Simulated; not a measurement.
Input:

Input:
```yaml
crystal:
  lattice:
    - [3.3389847575, 1.9278724232, 0.0]
    - [-3.3389847575, 1.9278724232, 0.0]
    - [-2.2247434251, 0.0, 6.2873218222]
  atoms:
    - { symbol: Mg, position: [0.5, 0.0, 0.0] }
    - { symbol: Mg, position: [0.0, 0.5, 0.5] }
    - { symbol: Se, position: [0.2501524488, 0.2501524488, 0.25] }
    - { symbol: Se, position: [0.7498475512, 0.7498475512, 0.75] }
kpoints:
  mp_grid: { grid: [8, 8, 5] }
basis: { xc_grid: 2 }
hamiltonian:
  xc: pbesol
  pseudopotentials: { kind: paw }
scf:
  occupations: { method: gaussian, width: 0.01 }
relax:
  f_tol: 0.002
  max_steps: 60
  cell: { stress_tol: 0.008 }
output: { eigenvalues: true }
```

Output (shortened):

```
Pseudopotential: Mg, paw, valence charge 10
Pseudopotential: Se, paw, valence charge 16
Functional definition: PBEsol
Crystal: 4 atoms, lattice volume = 80.945 Å³
Basis set: ecut = 420 eV, 1561 PW (Γ), exchange–correlation on 54×54×90 points (8 copies of the dense FFT grid, shifted against one another)
Bands: 32, of which v1, the nominal top of the filled ones, is band 26 counted from 1 (25 counted from 0)
Symmetry: 4 space group operations
Space group: C2/c (ITA 15), of the structure as read, at distance tolerance 4.3e-5 Å
k-points: 93 of 320
SCF iter   1: F=—  HF=-14677.571960 eV  |F-HF|=—  |Δ(HF+E_count)|=         —  Δρ=2.63e-3  dr2=7.15e-3  ethr=1.77e-3  ⟨swp⟩=6.6  Hψ=12299  notcnv=0
preconditioner: auto → Resta (q_TF=auto, 2.534 Å⁻¹)
SCF iter   2: F=—  HF=-14677.568559 eV  |F-HF|=—  |Δ(HF+E_count)|=   3.40e-3  Δρ=1.44e-3  dr2=2.07e-3  ethr=1.37e-5  ⟨swp⟩=2.6  Hψ=5748  notcnv=0  defer=139
SCF iter   3: F=—  HF=-14677.568210 eV  |F-HF|=—  |Δ(HF+E_count)|=   3.49e-4  Δρ=3.82e-4  dr2=9.63e-5  ethr=3.97e-6  ⟨swp⟩=2.0  Hψ=3924  notcnv=0  defer=139
SCF iter   4: F=—  HF=-14677.568229 eV  |F-HF|=—  |Δ(HF+E_count)|=   1.96e-5  Δρ=1.18e-4  dr2=6.96e-6  ethr=1.85e-7  ⟨swp⟩=2.0  Hψ=3767  notcnv=0  defer=139
SCF iter   5: F=—  HF=-14677.568234 eV  |F-HF|=—  |Δ(HF+E_count)|=   4.43e-6  Δρ=2.09e-5  dr2=3.76e-7  ethr=1.34e-8  ⟨swp⟩=2.5  Hψ=4733  notcnv=0  defer=139
SCF iter   6: F=-14677.568234 eV  HF=-14677.568234 eV  |F-HF|=5.80e-9  |Δ(HF+E_count)|=   1.84e-7  Δρ=6.02e-6  dr2=3.19e-8  ethr=1.92e-10  ⟨swp⟩=7.4  Hψ=12691  notcnv=0
SCF 1 converged in 6 iterations: F = -14677.568234 eV  dr2 = 3.19e-8
relax step   1: F+E_penalty+E_count = -14677.56823410 eV  Δ(F+E_penalty+E_count) = +0.000e0 eV  max|allowed force component| = 1.742e-3 eV/Å  Δτ_max = 0.0000 Å  P = -0.016 GPa  Ω = 80.945 Å³  (6 SCF iters, dr2 threshold 1.00e-7 eV, accepted)
Crystal: 4 atoms, lattice volume = 80.919 Å³
Basis set: ecut = 420 eV, 1557 PW (Γ), exchange–correlation on 54×54×90 points (8 copies of the dense FFT grid, shifted against one another)
iter 1 solved again at ethr=7.89e-9 eV; its pass at ethr=3.10e-3 eV (dr2=4.11e-6 eV) is discarded
SCF iter   1: F=—  HF=-14677.568250 eV  |F-HF|=—  |Δ(HF+E_count)|=         —  Δρ=8.61e-5  dr2=6.50e-6  ethr=7.89e-9  ⟨swp⟩=3.0  Hψ=15568  notcnv=0
preconditioner: auto → Resta (q_TF=auto, 2.534 Å⁻¹)
SCF iter   2: F=—  HF=-14677.568248 eV  |F-HF|=—  |Δ(HF+E_count)|=   1.99e-6  Δρ=5.22e-5  dr2=2.75e-6  ethr=7.89e-9  ⟨swp⟩=1.0  Hψ=2976  notcnv=0
SCF iter   3: F=—  HF=-14677.568248 eV  |F-HF|=—  |Δ(HF+E_count)|=   2.79e-7  Δρ=6.53e-6  dr2=2.39e-8  ethr=5.28e-9  ⟨swp⟩=2.0  Hψ=3718  notcnv=0
SCF iter   4: F=-14677.568248 eV  HF=-14677.568248 eV  |F-HF|=2.19e-9  |Δ(HF+E_count)|=   1.30e-9  Δρ=1.74e-6  dr2=1.72e-9  ethr=1.68e-11  ⟨swp⟩=4.0  Hψ=10550  notcnv=0
SCF 2 converged in 4 iterations: F = -14677.568248 eV  dr2 = 1.72e-9
relax step   2: F+E_penalty+E_count = -14677.56824753 eV  Δ(F+E_penalty+E_count) = -1.343e-5 eV  max|allowed force component| = 6.415e-4 eV/Å  Δτ_max = 0.0004 Å  P = +0.005 GPa  Ω = 80.919 Å³  energy of the carried Pulay correction = +1.742e-6 eV  (4 SCF …
Crystal: 4 atoms, lattice volume = 80.923 Å³
Basis set: ecut = 420 eV, 1545 PW (Γ), exchange–correlation on 54×54×90 points (8 copies of the dense FFT grid, shifted against one another)
iter 1 solved again at ethr=1.29e-9 eV; its pass at ethr=3.10e-3 eV (dr2=6.70e-7 eV) is discarded
SCF iter   1: F=—  HF=-14677.568264 eV  |F-HF|=—  |Δ(HF+E_count)|=         —  Δρ=3.56e-5  dr2=1.14e-6  ethr=1.29e-9  ⟨swp⟩=3.0  Hψ=15342  notcnv=0
preconditioner: auto → Resta (q_TF=auto, 2.534 Å⁻¹)
SCF iter   2: F=—  HF=-14677.568263 eV  |F-HF|=—  |Δ(HF+E_count)|=   1.58e-6  Δρ=2.18e-5  dr2=4.86e-7  ethr=1.29e-9  ⟨swp⟩=1.0  Hψ=2976  notcnv=0
SCF iter   3: F=-14677.568262 eV  HF=-14677.568262 eV  |F-HF|=1.34e-9  |Δ(HF+E_count)|=   4.85e-8  Δρ=2.72e-6  dr2=3.83e-9  ethr=1.38e-11  ⟨swp⟩=3.3  Hψ=11931  notcnv=0
SCF 3 converged in 3 iterations: F = -14677.568262 eV  dr2 = 3.83e-9
relax step   3: F+E_penalty+E_count = -14677.56826247 eV  Δ(F+E_penalty+E_count) = -1.494e-5 eV  max|allowed force component| = 5.363e-4 eV/Å  Δτ_max = 0.0000 Å  P = +0.001 GPa  Ω = 80.923 Å³  energy of the carried Pulay correction = +1.470e-6 eV  (3 SCF …
Crystal: 4 atoms, lattice volume = 80.923 Å³
iter 1 solved again at ethr=2.10e-7 eV; its pass at ethr=3.10e-3 eV (dr2=1.09e-4 eV) is discarded
SCF iter   1: F=—  HF=-14677.568262 eV  |F-HF|=—  |Δ(HF+E_count)|=         —  Δρ=3.26e-6  dr2=4.41e-9  ethr=2.10e-7  ⟨swp⟩=3.0  Hψ=19066  notcnv=0
preconditioner: auto → Resta (q_TF=auto, 2.534 Å⁻¹)
SCF iter   2: F=—  HF=-14677.568261 eV  |F-HF|=—  |Δ(HF+E_count)|=   1.11e-6  Δρ=1.87e-6  dr2=1.63e-9  ethr=8.47e-12  ⟨swp⟩=3.1  Hψ=7036  notcnv=0
SCF iter   3: F=—  HF=-14677.568261 eV  |F-HF|=—  |Δ(HF+E_count)|=  1.26e-10  Δρ=9.72e-7  dr2=5.74e-10  ethr=3.14e-12  ⟨swp⟩=2.0  Hψ=4275  notcnv=0
SCF iter   4: F=—  HF=-14677.568261 eV  |F-HF|=—  |Δ(HF+E_count)|=  9.64e-11  Δρ=2.48e-7  dr2=5.06e-11  ethr=1.10e-12  ⟨swp⟩=2.0  Hψ=5250  notcnv=0
SCF iter   5: F=—  HF=-14677.568261 eV  |F-HF|=—  |Δ(HF+E_count)|=  5.46e-12  Δρ=1.51e-7  dr2=6.94e-12  ethr=1.00e-12  ⟨swp⟩=1.0  Hψ=2976  notcnv=0
SCF iter   6: F=-14677.568261 eV  HF=-14677.568261 eV  |F-HF|=0.00e0  |Δ(HF+E_count)|=    0.00e0  Δρ=4.84e-8  dr2=6.20e-13  ethr=1.00e-12  ⟨swp⟩=4.0  Hψ=12718  notcnv=0
SCF 4 converged in 6 iterations: F = -14677.568261 eV  dr2 = 6.20e-13
relax step   4: F+E_penalty+E_count = -14677.56826080 eV  Δ(F+E_penalty+E_count) = +1.675e-6 eV  max|allowed force component| = 5.402e-4 eV/Å  Δτ_max = 0.0000 Å  P = +0.001 GPa  Ω = 80.923 Å³  stress off target by 3.84e-3 GPa  SCF on the basis re-selected at …
basis re-selected at this cell: Δ(F+E_penalty+E_count) = +1.675e-6 eV, ΔP = +0.000 GPa vs the last step
the relaxation is at rest under the 4 symmetry operations that the run kept from its start: a minimum is not shown …
SCF converged after 6 iterations
Free energy (F): -14677.568261 eV
Harris-Foulkes:  -14677.568261 eV  (|F-HF|=0.00e0)
Internal energy: -14677.568261 eV  (E = F + TS)
E sigma→0 (E₀):  -14677.568261 eV
Fermi energy:    8.573243 eV
--- Per-component energies (eV) ---
  E_band       = -1402.770445
  E_kinetic    = 393.864776
  E_local      = -7648.851109  (includes V_loc(G=0)·N_el)
  E_nonlocal   = -995.505828
  E_hartree    = 3369.667827
  E_xc         = -267.123600
  E_vxc        = -274.721253  (∫ρ·V_xc dr)
  E_paw        = -4297.522216  (= ΣΔE_a)
  E_vpaw       = 383.108501  (= ΣTr[D̂ρ^β])
  E_aug_tail   = -0.001220  (compensation charges beyond the density's cutoff)
  E_ewald      = -5234.231516
  E_core_change = 2.134625  (= ΣΔE_core)
  E_smearing   =  0.000000  (= −TS)
  E_closure    =  0.000000  (closes the sum)
  Σ components = -14677.568261   (vs F -14677.568261, Δ=0.00e0)
  [band-id]    e_kinetic+e_local+e_nonlocal+2·e_hartree+e_vxc+e_vpaw+e_augmentation_tail = -1402.770479   (vs E_band -1402.770445, Δ=-3.37e-5)
--- Forces (eV/Å), atoms counted from 1 ---
  atom   1  Mg     0.00000000     0.00000000     0.00000000
  atom   2  Mg     0.00000000     0.00000000     0.00000000
  atom   3  Se     0.00000000    -0.00054020     0.00000000
  atom   4  Se     0.00000000     0.00054020     0.00000000
  max |Σ_I F_I| component: 1.08e-19 eV/Å
--- Stress (GPa, compression-positive) ---
        0.002735       0.000000      -0.001690
        0.000000       0.000301       0.000000
       -0.001690       0.000000       0.001245
  P = ⅓ Tr σ = 0.0014 GPa (0.014 kbar)
--- Band table (eV; the first three rows and the last of 93) ---
  k-point 0: bands = ["-67.2487", "-67.2485", "-38.5817", "-38.5817", "-38.5815", "-38.5815", "-38.5750", "-38.5750", "-38.5750", "-38.5749", "-38.5746", "-38.5746", "-34.1927", "-34.1891", "-34.1891", "-34.1890", "-34.1890", "-34.1890", "-5.2922", "-4.1596", …
  k-point 1: bands = ["-67.2487", "-67.2485", "-38.5817", "-38.5817", "-38.5815", "-38.5815", "-38.5750", "-38.5750", "-38.5750", "-38.5749", "-38.5747", "-38.5747", "-34.1923", "-34.1894", "-34.1891", "-34.1891", "-34.1890", "-34.1890", "-5.2056", "-4.2982", …
  k-point 2: bands = ["-67.2486", "-67.2486", "-38.5816", "-38.5816", "-38.5816", "-38.5816", "-38.5750", "-38.5749", "-38.5749", "-38.5749", "-38.5748", "-38.5748", "-34.1914", "-34.1903", "-34.1891", "-34.1891", "-34.1890", "-34.1890", "-4.9626", "-4.6212", …
  k-point 92: bands = ["-67.2485", "-67.2485", "-38.5817", "-38.5817", "-38.5815", "-38.5814", "-38.5751", "-38.5749", "-38.5746", "-38.5745", "-38.5745", "-38.5744", "-34.1921", "-34.1919", "-34.1905", "-34.1900", "-34.1899", "-34.1895", "-4.0634", …
--- Relaxed structure (3 steps of the walk, 3 accepted, 1 SCFs on fresh bases) ---
  F+E_penalty+E_count = -14677.56826080 eV   max|allowed force component| = 5.402e-4 eV/Å   (the final SCF, on the basis selected at the relaxed cell)
  cell:  # Å, volume = 80.9228 Å³
    - [3.3372749106453288, 1.9268357185495641, -0.0002726046129822454]
    - [-3.3372749106453288, 1.9268357185495641, 0.0002726046129822458]
    - [-2.224117481057839, 7.50728099592857e-19, 6.292407866604244]
  atoms:
    - { symbol: Mg, position: [0.49999999999999994, 3.857388041796084e-17, 0.0] }
    - { symbol: Mg, position: [2.7755575615628914e-17, 0.5, 0.5000000000000001] }
    - { symbol: Se, position: [0.2500472544721912, 0.2500472544721912, 0.25] }
    - { symbol: Se, position: [0.7499527455278088, 0.7499527455278086, 0.7500000000000001] }
```

Cost: around 40 core-seconds (rough) on shared cores.

Space group Fm-3m (rock salt). Symmetry was held in the PBEsol relaxation. Scalar-relativistic: spin–orbit coupling is off unless named, which matters more the heavier the elements.

Potentials: the later of the program's two PAW sets.

The program is a plane-wave DFT code.
